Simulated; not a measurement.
Input file for the program:

Input:
```yaml
crystal:
  lattice:
    - [2.7000435219, 0.0, 0.0]
    - [-1.3500217609, 2.3383062813, 0.0]
    - [0.0, 0.0, 4.2603881559]
  atoms:
    - { symbol: Ru, position: [0.3333333333, 0.6666666667, 0.75] }
    - { symbol: Ru, position: [0.6666666667, 0.3333333333, 0.25] }
kpoints:
  mp_grid: { grid: [17, 17, 10] }
basis: { xc_grid: 2 }
hamiltonian:
  xc: pbe
  dispersion: d3bj
  pseudopotentials: { kind: paw }
scf:
  occupations: { method: gaussian, width: 0.1 }
relax:
  f_tol: 0.002
  max_steps: 60
  cell: { stress_tol: 0.015 }
output: { eigenvalues: true }
```

Output (shortened):

```
Pseudopotential: Ru, paw, valence charge 16
Functional definition: PBE
Crystal: 2 atoms, lattice volume = 26.898 Å³
Basis set: ecut = 420 eV, 537 PW (Γ), exchange–correlation on 40×40×60 points (8 copies of the dense FFT grid, shifted against one another)
Bands: 20, of which v1, the nominal top of the filled ones, is band 16 counted from 1 (15 counted from 0)
Symmetry: 24 space group operations
Space group: P63/mmc (ITA 194), of the structure as read, at distance tolerance 3.0e-5 Å
k-points: 198 of 2890
SCF iter   1: F=—  HF=-11758.618156 eV  |F-HF|=—  |Δ(HF+E_count)|=         —  Δρ=6.59e-3  dr2=2.41e-3  ethr=1.77e-3  ⟨swp⟩=5.0  Hψ=15318  notcnv=0
preconditioner: auto → none
SCF iter   2: F=—  HF=-11758.620555 eV  |F-HF|=—  |Δ(HF+E_count)|=   2.40e-3  Δρ=3.86e-3  dr2=8.52e-4  ethr=7.54e-6  ⟨swp⟩=2.0  Hψ=8637  notcnv=0
SCF iter   3: F=—  HF=-11758.621612 eV  |F-HF|=—  |Δ(HF+E_count)|=   1.06e-3  Δρ=2.56e-4  dr2=4.16e-6  ethr=2.66e-6  ⟨swp⟩=2.0  Hψ=5382  notcnv=0
SCF iter   4: F=—  HF=-11758.621581 eV  |F-HF|=—  |Δ(HF+E_count)|=   3.08e-5  Δρ=1.06e-4  dr2=6.75e-7  ethr=1.30e-8  ⟨swp⟩=2.0  Hψ=7116  notcnv=0
iter 5 did not close the SCF: its close was put off for the readings that it lacked (scf_convergence_deferred on its scf_iter line)
SCF iter   5: F=-11758.621582 eV  HF=-11758.621582 eV  |F-HF|=5.49e-8  |Δ(HF+E_count)|=   7.80e-7  Δρ=2.00e-5  dr2=7.21e-8  ethr=2.11e-9  ⟨swp⟩=2.0  Hψ=7098  notcnv=0
SCF iter   6: F=-11758.621582 eV  HF=-11758.621582 eV  |F-HF|=6.78e-10  |Δ(HF+E_count)|=   1.64e-8  Δρ=2.48e-6  dr2=1.05e-9  ethr=2.25e-10  ⟨swp⟩=2.6  Hψ=15341  notcnv=0
SCF 1 converged in 6 iterations: F = -11758.621582 eV  dr2 = 1.05e-9
relax step   1: F+E_penalty+E_count = -11758.62158185 eV  Δ(F+E_penalty+E_count) = +0.000e0 eV  max|allowed force component| = 2.776e-17 eV/Å  Δτ_max = 0.0000 Å  P = -0.032 GPa  Ω = 26.898 Å³  (6 SCF iters, dr2 threshold 1.00e-7 eV, accepted)
Crystal: 2 atoms, lattice volume = 26.886 Å³
iter 1 solved again at ethr=4.82e-8 eV; its pass at ethr=3.10e-3 eV (dr2=1.54e-5 eV) is discarded
SCF iter   1: F=—  HF=-11758.621659 eV  |F-HF|=—  |Δ(HF+E_count)|=         —  Δρ=2.00e-4  dr2=4.49e-6  ethr=4.82e-8  ⟨swp⟩=3.2  Hψ=21347  notcnv=0
preconditioner: auto → none
SCF iter   2: F=—  HF=-11758.621623 eV  |F-HF|=—  |Δ(HF+E_count)|=   3.53e-5  Δρ=9.22e-5  dr2=7.95e-7  ethr=1.40e-8  ⟨swp⟩=1.7  Hψ=4953  notcnv=0
iter 3 did not close the SCF: its close was put off for the readings that it lacked (scf_convergence_deferred on its scf_iter line)
SCF iter   3: F=-11758.621623 eV  HF=-11758.621623 eV  |F-HF|=1.77e-8  |Δ(HF+E_count)|=   2.32e-8  Δρ=1.39e-5  dr2=3.23e-8  ethr=2.48e-9  ⟨swp⟩=2.0  Hψ=6034  notcnv=0
iter 4 did not close the SCF: its close was put off for the readings that it lacked (scf_convergence_deferred on its scf_iter line)
SCF iter   4: F=-11758.621623 eV  HF=-11758.621623 eV  |F-HF|=2.20e-10  |Δ(HF+E_count)|=   5.16e-9  Δρ=3.02e-6  dr2=5.10e-10  ethr=1.01e-10  ⟨swp⟩=2.9  Hψ=7256  notcnv=0
iter 5 did not close the SCF: its close was put off for the readings that it lacked (scf_convergence_deferred on its scf_iter line)
SCF iter   5: F=-11758.621623 eV  HF=-11758.621623 eV  |F-HF|=3.64e-12  |Δ(HF+E_count)|=  2.55e-10  Δρ=2.20e-7  dr2=4.15e-12  ethr=1.59e-12  ⟨swp⟩=2.4  Hψ=5574  notcnv=0
SCF iter   6: F=-11758.621623 eV  HF=-11758.621623 eV  |F-HF|=1.82e-12  |Δ(HF+E_count)|=  1.82e-12  Δρ=4.27e-8  dr2=1.22e-13  ethr=1.00e-12  ⟨swp⟩=1.0  Hψ=8712  notcnv=0
SCF 2 converged in 6 iterations: F = -11758.621623 eV  dr2 = 1.22e-13
relax step   2: F+E_penalty+E_count = -11758.62162333 eV  Δ(F+E_penalty+E_count) = -4.148e-5 eV  max|allowed force component| = 9.252e-18 eV/Å  Δτ_max = 0.0000 Å  P = +0.078 GPa  Ω = 26.886 Å³  energy of the carried Pulay correction = +3.904e-6 eV  (6 SCF …
Crystal: 2 atoms, lattice volume = 26.894 Å³
iter 1 solved again at ethr=7.37e-9 eV; its pass at ethr=3.10e-3 eV (dr2=2.36e-6 eV) is discarded
SCF iter   1: F=—  HF=-11758.621681 eV  |F-HF|=—  |Δ(HF+E_count)|=         —  Δρ=7.93e-5  dr2=7.66e-7  ethr=7.37e-9  ⟨swp⟩=3.1  Hψ=21177  notcnv=0
preconditioner: auto → none
iter 2 did not close the SCF: its close was put off for the readings that it lacked (scf_convergence_deferred on its scf_iter line)
SCF iter   2: F=-11758.621647 eV  HF=-11758.621647 eV  |F-HF|=3.25e-9  |Δ(HF+E_count)|=   3.47e-5  Δρ=3.62e-5  dr2=1.25e-7  ethr=2.39e-9  ⟨swp⟩=2.2  Hψ=5539  notcnv=0
iter 3 did not close the SCF: its close was put off for the readings that it lacked (scf_convergence_deferred on its scf_iter line)
SCF iter   3: F=-11758.621647 eV  HF=-11758.621647 eV  |F-HF|=2.79e-9  |Δ(HF+E_count)|=   2.60e-9  Δρ=6.07e-6  dr2=5.93e-9  ethr=3.90e-10  ⟨swp⟩=1.6  Hψ=5467  notcnv=0
iter 4 did not close the SCF: its close was put off for the readings that it lacked (scf_convergence_deferred on its scf_iter line)
SCF iter   4: F=-11758.621647 eV  HF=-11758.621647 eV  |F-HF|=3.64e-11  |Δ(HF+E_count)|=  6.26e-10  Δρ=1.27e-6  dr2=8.97e-11  ethr=1.85e-11  ⟨swp⟩=2.6  Hψ=6581  notcnv=0
iter 5 did not close the SCF: its close was put off for the readings that it lacked (scf_convergence_deferred on its scf_iter line)
SCF iter   5: F=-11758.621647 eV  HF=-11758.621647 eV  |F-HF|=1.82e-12  |Δ(HF+E_count)|=  4.18e-11  Δρ=7.32e-8  dr2=4.92e-13  ethr=1.00e-12  ⟨swp⟩=1.4  Hψ=4065  notcnv=0
SCF iter   6: F=-11758.621647 eV  HF=-11758.621647 eV  |F-HF|=3.64e-12  |Δ(HF+E_count)|=  1.82e-12  Δρ=1.80e-8  dr2=2.51e-14  ethr=1.00e-12  ⟨swp⟩=1.1  Hψ=8744  notcnv=0
SCF 3 converged in 6 iterations: F = -11758.621647 eV  dr2 = 2.51e-14
relax step   3: F+E_penalty+E_count = -11758.62164655 eV  Δ(F+E_penalty+E_count) = -2.322e-5 eV  max|allowed force component| = 4.626e-17 eV/Å  Δτ_max = 0.0000 Å  P = -0.006 GPa  Ω = 26.894 Å³  energy of the carried Pulay correction = +8.386e-7 eV  (6 SCF …
Crystal: 2 atoms, lattice volume = 26.894 Å³
iter 1 solved again at ethr=1.31e-8 eV; its pass at ethr=3.10e-3 eV (dr2=4.18e-6 eV) is discarded
SCF iter   1: F=—  HF=-11758.621681 eV  |F-HF|=—  |Δ(HF+E_count)|=         —  Δρ=4.11e-6  dr2=7.10e-10  ethr=1.31e-8  ⟨swp⟩=3.0  Hψ=27868  notcnv=0
preconditioner: auto → none
SCF iter   2: F=—  HF=-11758.621647 eV  |F-HF|=—  |Δ(HF+E_count)|=   3.39e-5  Δρ=1.26e-6  dr2=6.40e-11  ethr=2.22e-12  ⟨swp⟩=3.0  Hψ=10190  notcnv=0
SCF iter   3: F=—  HF=-11758.621647 eV  |F-HF|=—  |Δ(HF+E_count)|=  8.00e-11  Δρ=4.08e-7  dr2=8.05e-12  ethr=1.00e-12  ⟨swp⟩=1.0  Hψ=3960  notcnv=0
iter 4 did not close the SCF: its close was put off for the readings that it lacked (scf_convergence_deferred on its scf_iter line)
SCF iter   4: F=-11758.621647 eV  HF=-11758.621647 eV  |F-HF|=3.64e-12  |Δ(HF+E_count)|=  3.64e-12  Δρ=1.50e-7  dr2=7.39e-13  ethr=1.00e-12  ⟨swp⟩=1.0  Hψ=3960  notcnv=0
iter 5 did not close the SCF: its close was put off for the readings that it lacked (scf_convergence_deferred on its scf_iter line)
SCF iter   5: F=-11758.621647 eV  HF=-11758.621647 eV  |F-HF|=0.00e0  |Δ(HF+E_count)|=  3.64e-12  Δρ=1.36e-8  dr2=3.52e-14  ethr=1.00e-12  ⟨swp⟩=1.0  Hψ=3960  notcnv=0
iter 6 did not close the SCF: its close was put off for the readings that it lacked (scf_convergence_deferred on its scf_iter line)
SCF iter   6: F=-11758.621647 eV  HF=-11758.621647 eV  |F-HF|=3.64e-12  |Δ(HF+E_count)|=  3.64e-12  Δρ=3.31e-9  dr2=1.15e-15  ethr=1.00e-12  ⟨swp⟩=1.0  Hψ=3960  notcnv=0
iter 7 did not close the SCF: its close was put off for the readings that it lacked (scf_convergence_deferred on its scf_iter line)
SCF iter   7: F=-11758.621647 eV  HF=-11758.621647 eV  |F-HF|=0.00e0  |Δ(HF+E_count)|=    0.00e0  Δρ=8.48e-10  dr2=9.77e-17  ethr=1.00e-12  ⟨swp⟩=1.0  Hψ=3960  notcnv=0
SCF iter   8: F=-11758.621647 eV  HF=-11758.621647 eV  |F-HF|=0.00e0  |Δ(HF+E_count)|=  1.82e-12  Δρ=2.61e-10  dr2=5.39e-18  ethr=1.00e-12  ⟨swp⟩=2.0  Hψ=11423  notcnv=0
SCF 4 converged in 8 iterations: F = -11758.621647 eV  dr2 = 5.39e-18
relax step   4: F+E_penalty+E_count = -11758.62164698 eV  Δ(F+E_penalty+E_count) = -4.272e-7 eV  max|allowed force component| = 4.626e-17 eV/Å  Δτ_max = 0.0000 Å  P = -0.006 GPa  Ω = 26.894 Å³  stress off target by 6.54e-3 GPa  SCF on the basis re-selected at …
basis re-selected at this cell: Δ(F+E_penalty+E_count) = -4.272e-7 eV, ΔP =  0.000 GPa vs the last step
the relaxation is at rest under the 24 symmetry operations that the run kept from its start: a minimum is not shown …
SCF converged after 8 iterations
Stability not checked: this state was not tested for a lower state beside it, because too few of the mixer's solves of this state at the end of the SCF gave a …
Free energy (F): -11758.621647 eV
Harris-Foulkes:  -11758.621647 eV  (|F-HF|=0.00e0)
Internal energy: -11758.610205 eV  (E = F + TS)
E sigma→0 (E₀):  -11758.615926 eV
Entropy (-TS):   -0.011442 eV (-5.721 meV/atom)
Fermi energy:    23.820288 eV
--- Per-component energies (eV) ---
  E_band       = -98.202053
  E_kinetic    = 1029.626333
  E_local      = -2495.356968  (includes V_loc(G=0)·N_el)
  E_nonlocal   = 685.928220
  E_hartree    = 802.076193
  E_xc         = -381.744476
  E_vxc        = -479.341122  (∫ρ·V_xc dr)
  E_paw        = -6921.403829  (= ΣΔE_a)
  E_vpaw       = -443.210500  (= ΣTr[D̂ρ^β])
  E_aug_tail   = -0.000402  (compensation charges beyond the density's cutoff)
  E_ewald      = -4476.474200
  E_disp       = -1.261077  (pairwise vdW)
  E_smearing   = -0.011442  (= −TS)
  E_closure    = 0.000000  (closes the sum)
  Σ components = -11758.621647   (vs F -11758.621647, Δ=0.00e0)
  [band-id]    e_kinetic+e_local+e_nonlocal+2·e_hartree+e_vxc+e_vpaw+e_augmentation_tail = -98.202053   (vs E_band -98.202053, Δ=8.49e-9)
--- Forces (eV/Å), atoms counted from 1 ---
  atom   1  Ru     0.00000000     0.00000000     0.00000000
  atom   2  Ru     0.00000000     0.00000000     0.00000000
  max |Σ_I F_I| component: 4.63e-18 eV/Å
--- Stress (GPa, compression-positive) ---
       -0.005350       0.000000       0.000000
        0.000000      -0.005350       0.000000
        0.000000       0.000000      -0.006540
  P = ⅓ Tr σ = -0.0057 GPa (-0.057 kbar)
--- Band table (eV; the first three rows and the last of 198) ---
  k-point 0: bands = ["-49.3600", "-49.1454", "-19.8643", "-18.9039", "-18.9039", "-18.7272", "-18.7272", "-18.6776", "15.7598", "17.5182", "21.1583", "21.1583", "21.3551", "21.8538", "21.8538", "22.3788", "22.3788", "25.0004", "25.0004", "25.1208"]
  k-point 1: bands = ["-49.3548", "-49.1507", "-19.8366", "-18.8996", "-18.8996", "-18.7316", "-18.7316", "-18.7082", "15.8735", "17.5569", "21.0876", "21.0876", "21.2979", "21.7854", "21.7854", "22.5395", "22.5395", "24.7393", "25.0082", "25.0082"]
  k-point 2: bands = ["-49.3398", "-49.1662", "-19.7558", "-18.8872", "-18.8872", "-18.7963", "-18.7442", "-18.7442", "16.2013", "17.6611", "20.9638", "20.9638", "21.1455", "21.6076", "21.6076", "22.9244", "22.9244", "23.8106", "25.0007", "25.0007"]
  k-point 197: bands = ["-49.1299", "-49.1299", "-19.6248", "-19.6248", "-19.3343", "-19.3343", "-18.8840", "-18.8840", "18.9503", "18.9503", "19.6997", "19.6997", "21.0411", "21.0411", "22.6264", "22.6264", "25.0689", "25.0689", "31.9897", "31.9897"]
--- Relaxed structure (3 steps of the walk, 3 accepted, 1 SCFs on fresh bases) ---
  F+E_penalty+E_count = -11758.62164698 eV   max|allowed force component| = 4.626e-17 eV/Å   (the final SCF, on the basis selected at the relaxed cell)
  cell:  # Å, volume = 26.8941 Å³
    - [2.6984954148440328, -2.8850973787987062e-11, 0.0]
    - [-1.3492477073970308, 2.336965581265185, 0.0]
    - [0.0, 0.0, 4.264639587583788]
  atoms:
    - { symbol: Ru, position: [0.33333333333333337, 0.6666666666666667, 0.7500000000000001] }
    - { symbol: Ru, position: [0.6666666666666667, 0.33333333333333337, 0.25000000000000006] }
```

Cost: roughly 24 core-seconds on shared cores.

Space group P6_3/mmc (hcp (Mg type)). Symmetry was held in the PBE+D3(BJ) relaxation. The run is not spin-polarised. The pairwise dispersion correction was not fitted to metals. Spin–orbit coupling is left out wherever it is not named.

Potentials: the later of the program's two PAW sets.

The program is a plane-wave DFT code.
